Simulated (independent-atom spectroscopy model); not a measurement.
Calculated for a thin film: kinematic factor at the mean atomic weight, Rutherford cross section in the laboratory frame with L'Ecuyer screening, area = atoms × cross section. Energy loss, isotope splitting and nuclear resonances are left out, resolution is ideal, and atoms about as light as the ion give no peak. Conditions: 1 MeV ⁴He ions, scattering angle 165°.

Question: Which composition gives this spectrum?

```csv
energy (keV),relative intensity
315,1.0
917,100.0
```

In this model the signal per atom, relative to the largest, is 0.00804 for the peak at 315, 1.00 for the peak at 917.

A. Ta₂N₅
B. Ta₄N₅
C. Ta₃N₅
D. Ta₂N

Answer: B. Assignments: 315 N, 917 Ta. Intensity over signal per atom gives N 1.0/0.00804 ≈ 120, Ta 100.0/1.00 ≈ 100, in the ratio 5 : 4.
